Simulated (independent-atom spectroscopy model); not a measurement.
**Ce₂NCl₃: microprobe k-ratios**

Material: Ce₂NCl₃, density 4.625 g/cm³ (from a cell in the Crystallography Open Database). k-ratios are calculated against notional pure-element standards by Monte Carlo with 8000 tracks; absorption is included, secondary fluorescence is not, and H to Be give no line. Absorption of lines under 1 keV comes from tables that are poor there, so their k-ratios are uncertain by tens of per cent; lines near an edge of the matrix are ill-defined too.

Input settings:

```yaml
task: "epma"
elements: ["Ce", "N", "Cl"]
counts: [2, 1, 3]
density: 4.625   # g/cm^3
beam_energy: 20.0   # keV
take_off_angle: 52.5   # deg
```

Beam 20 keV at normal incidence, take-off angle 52.5°.

| line | mass share (%) | k-ratio | k / mass fraction | escaping fraction | mean depth (nm) |
| --- | --- | --- | --- | --- | --- |
| Ce Lα | 70.0 | 0.635 | 0.91 | 0.91 | 530 |
| N Kα | 3.5 | 0.00945 | 0.27 | 0.10 | 670 |
| Cl Kα | 26.6 | 0.234 | 0.88 | 0.72 | 590 |

Run: 0.79 s of CPU time on 1 thread of Intel(R) Xeon(R) Processor @ 2.60GHz (shared host), peak memory 0.87 GiB. The time includes the standards where they had not yet been cached.
